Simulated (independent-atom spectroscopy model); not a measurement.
**Electron backscattering and penetration of Mg₆MnCrO₈**

Material: Mg₆MnCrO₈, density 3.901 g/cm³ (from a DFT-relaxed cell). Monte Carlo simulation with 6000 electron tracks, free-atom Dirac elastic cross sections and the Joy-Luo stopping power; no straggling, secondaries or channelling.

Input settings:

```yaml
task: "sem"
elements: ["Mg", "Mn", "Cr", "O"]
counts: [6, 1, 1, 8]
density: 3.901   # g/cm^3
beam_energy: [3, 20, 30]   # keV
tilt: 70   # deg
```

Beam tilt 70° from the normal.

| beam (keV) | backscatter coefficient | mean exit energy / beam energy | depth holding 99 % of tracks (nm) | median deposition depth (nm) | radius holding 90 % of exits (nm) |
| --- | --- | --- | --- | --- | --- |
| 3 | 0.46 | 0.74 | 77 | 17 | 56 |
| 20 | 0.47 | 0.76 | 1900 | 470 | 1500 |
| 30 | 0.48 | 0.77 | 3900 | 980 | 2800 |

Run: 1.2 s of CPU time on 1 thread of Intel(R) Xeon(R) Processor @ 2.60GHz (shared host), peak memory 0.87 GiB.
